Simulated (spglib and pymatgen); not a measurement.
# SrSi: one structure

```yaml
crystal:
  lattice:
    - [2.41439, -5.65952, 0.00000]
    - [2.41439, 5.65952, 0.00000]
    - [0.00000, 0.00000, 4.05582]
  atoms:
    - { symbol: Sr, position: [0.36129, 0.63871, 0.75000] }
    - { symbol: Sr, position: [0.63871, 0.36129, 0.25000] }
    - { symbol: Si, position: [0.06371, 0.93629, 0.75000] }
    - { symbol: Si, position: [0.93629, 0.06371, 0.25000] }
```

Give it as an XYZ file.


```xyz
4
Lattice="2.4144 -5.6595 0.0000 2.4144 5.6595 0.0000 0.0000 0.0000 4.0558" Properties=species:S:1:pos:R:3 pbc="T T T"
Sr     2.4144     1.5701     3.0419
Sr     2.4144    -1.5701     1.0140
Si     2.4144     4.9384     3.0419
Si     2.4144    -4.9384     1.0140
```

Coordinates from mp-2661 of the Materials Project (computed, not measured). By spglib and pymatgen, symprec 0.01 Å.
